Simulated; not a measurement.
hypothetical WGe$_{2}$ (fluorite type, space group Fm-3m)

```xyz
3
Lattice="0.0000 3.0242 3.0242 3.0242 0.0000 3.0242 3.0242 3.0242 0.0000" Properties=species:S:1:pos:R:3 pbc="T T T"
W      0.0000     0.0000     0.0000
Ge     1.5121     1.5121     1.5121
Ge     4.5363     4.5363     4.5363
```

Tetragonal (Bain) path: ratio = (stretch along [001]) / (stretch normal to [001]), with the cubic cell at 1. The volume and, as far as symmetry lets them, the atoms relax at each ratio.

Computed with PBEsol (plane waves to 420 eV, PAW, scalar-relativistic). E is the zero-smearing estimate. Meshes differ from point to point; differences under 0.01 eV/atom mean nothing. k meshes: 13×13×13, 14×14×14, 15×15×15. Spin-orbit coupling is left out, though W is heavy. WGe2 is run without spin polarisation. WGe2 was placed on the fluorite prototype; in this space group it isn't among the measured cells at hand, so it is a hypothetical phase, unless it forms under other conditions. WGe2 was relaxed with its symmetry unable to fall. The zero of ΔE is the cubic cell at ratio 1, which isn't the lowest point of the path: the energy is lower at the stretched end, above ratio 1.

**Question.** What ΔE (eV/atom) does the calculation give at ratio = 0.694, 0.729, 0.763, 0.797, 0.866, 0.934?

**Answer.** 
```json
[
 {"ratio": "0.694", "ΔE (eV/atom)": "0.26"},
 {"ratio": "0.729", "ΔE (eV/atom)": "0.15"},
 {"ratio": "0.763", "ΔE (eV/atom)": "0.08"},
 {"ratio": "0.797", "ΔE (eV/atom)": "0.04"},
 {"ratio": "0.866", "ΔE (eV/atom)": "0.01"},
 {"ratio": "0.934", "ΔE (eV/atom)": "0.00"}
]
```

(Under strain, the slope of the energy per volume gives the stress and its curvature an elastic modulus.)
